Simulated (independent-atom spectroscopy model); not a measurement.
Simulated: specular X-ray reflectivity by Parratt recursion with Névot-Croce roughness and Henke factors; no beam divergence or background; θ is the grazing angle of incidence, not 2θ. Photon energy 10000 eV (λ = 1.2398 Å).

Question: A film of NbN lies on Si (density 2.33 g/cm³, roughness 0.46 nm). What thickness, density and surface roughness give this curve?

```csv
θ (°),log₁₀ R
0.08,-0.01
0.11,-0.01
0.14,-0.02
0.17,-0.02
0.2,-0.03
0.23,-0.03
0.26,-0.04
0.29,-0.07
0.32,-0.18
0.35,-1.04
0.38,-0.75
0.41,-1.88
0.44,-1.23
0.47,-1.34
0.5,-2.38
0.53,-1.80
0.56,-1.65
0.59,-2.17
0.62,-2.73
0.65,-2.05
0.68,-2.10
0.71,-2.77
0.74,-2.88
0.77,-2.36
0.8,-2.45
0.83,-3.14
0.86,-3.15
0.89,-2.66
0.92,-2.73
0.95,-3.36
0.98,-3.45
1.01,-2.94
1.04,-2.97
1.07,-3.49
1.1,-3.77
1.13,-3.22
1.16,-3.18
1.19,-3.59
1.22,-4.06
1.25,-3.50
```

Answer: The curve was made with thickness 27.3 nm, density 8.45 g/cm³ and roughness 0.22 nm. In a fit the fringe spacing fixes the thickness, the fringe contrast, and the critical angle where the film's is the higher one, the density, and the decay at high angle the roughness. Three successive clear minima on this grid, from 0.98° to 1.22°, give λ/(2Δsin θ) ≈ 30 nm without a refraction correction.
